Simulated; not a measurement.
**Bi₂Se₃: Electric field gradients**

The cell is a COD entry whose atoms were relaxed with PBE, the cell held.

```
Bi Se
1.0
     2.07150    1.19598    9.54533
    -2.07150    1.19598    9.54533
     0.00000   -2.39196    9.54533
Bi Se
2 3
Direct
  0.40061 0.40061 0.40061
  0.59939 0.59939 0.59939
  0.00000 0.00000 0.00000
  0.21115 0.21115 0.21115
  0.78885 0.78885 0.78885
```

Atom numbers follow the list; atoms alike are taken as one site, whose name carries the number of the first.

Computed with an electronic-structure code: DFT, PBE, plane waves and PAW, scalar-relativistic, 420 eV cutoff, Γ-centred 9×9×9 k-points, Fermi–Dirac smearing 0.02 eV.

Conventions: |V_zz| ≥ |V_yy| ≥ |V_xx|, η = (V_xx − V_yy)/V_zz, C_Q = eQV_zz/h.

209Bi: I = 9/2, Q = -516.0 mb. Nuclear quadrupole moments: year-2017 set (Pyykkö).

**Question.** Which values are expected at the nuclei?

**Answer.** 

```
site  atoms (order as listed)          first shell  V_zz (10²¹ V/m²)     η  C_Q (MHz)
  Bi                     1, 2  6 Se at 2.86–3.07 Å              0.67  0.00      -8.35
 Se3                        3       6 Bi at 3.07 Å              7.30  0.00          –
 Se4                     4, 5       3 Bi at 2.86 Å             -1.25  0.00          –
```

An axis of threefold or higher order runs through Bi, Se3 and Se4, so V_zz lies along it and η is zero.

Se has no stable isotope with a ground-state quadrupole moment in the table, so no C_Q is given.

Spin–orbit coupling is left out, which by the program's warning shifts gradients at and beside heavy atoms such as Bi by some per cent, and by up to a factor of two. With a gap of 0.2 eV on this mesh, small gradients can still move by 0.1 × 10²¹ V/m² or more as the k-mesh gets denser.

The relaxation (3 steps) took 24 s of wall time (90 s of CPU time) and 0.9 GiB at its peak, on 4 threads of Intel Xeon Platinum 8259CL CPU @ 2.50GHz (Skylake/Cascade Lake) (x86_64; 32 cores open to the job, memory cap 10.0 GiB, no GPU), a shared host with a load of 0.4 a core.
